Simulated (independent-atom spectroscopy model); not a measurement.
**X-ray reflectivity of B₄C / Nb / Bi₂Se₃ / Si**

Model calculation of the specular X-ray reflectivity by Parratt recursion with Névot-Croce roughness and Henke factors; no beam divergence or background; θ is the grazing angle of incidence, not 2θ. Photon energy 6930.3 eV; layers from the top.

```
 layer  density (g/cm³)  thickness (nm)  roughness of its top (nm)
   B₄C             2.16              39                       0.34
    Nb             8.29            17.2                       0.34
Bi₂Se₃             6.42            9.84                       0.28
    Si             2.33       substrate                       0.27
```

(θ (°), log₁₀ R): (0.070, 0.00), (0.090, 0.00), (0.110, 0.00), (0.130, 0.00), (0.150, 0.00), (0.170, 0.00), (0.190, 0.00), (0.210, 0.00), (0.230, 0.00), (0.250, -0.01), (0.270, -0.10), (0.290, -0.03), (0.310, -0.05), (0.330, -0.10), (0.350, -0.10), (0.370, -0.09), (0.390, -0.11), (0.410, -0.19), (0.430, -0.27), (0.450, -0.31), (0.470, -0.42), (0.490, -0.66), (0.510, -1.04), (0.530, -1.38), (0.550, -1.57), (0.570, -1.56), (0.590, -1.32), (0.610, -1.27), (0.630, -1.42), (0.650, -1.52), (0.670, -1.51), (0.690, -1.69), (0.710, -2.16), (0.730, -2.54), (0.750, -2.50), (0.770, -2.49), (0.790, -2.19), (0.810, -1.97), (0.830, -2.00), (0.850, -2.24), (0.870, -2.61), (0.890, -2.83), (0.910, -2.59), (0.930, -2.33), (0.950, -2.28), (0.970, -2.50), (0.990, -3.08), (1.010, -4.08), (1.030, -4.44), (1.050, -3.48), (1.070, -2.75), (1.090, -2.47), (1.110, -2.47), (1.130, -2.67), (1.150, -2.79), (1.170, -2.73), (1.190, -2.82), (1.210, -3.18), (1.230, -3.67), (1.250, -3.68)

The reflectivity stays below one half from 0.45° on. Away from its ends the grid shows 6 minima deeper than 0.02 in log₁₀ R, and log₁₀ R is -3.7 at 1.25°. Above the critical angle this step would barely resolve the fastest fringes.
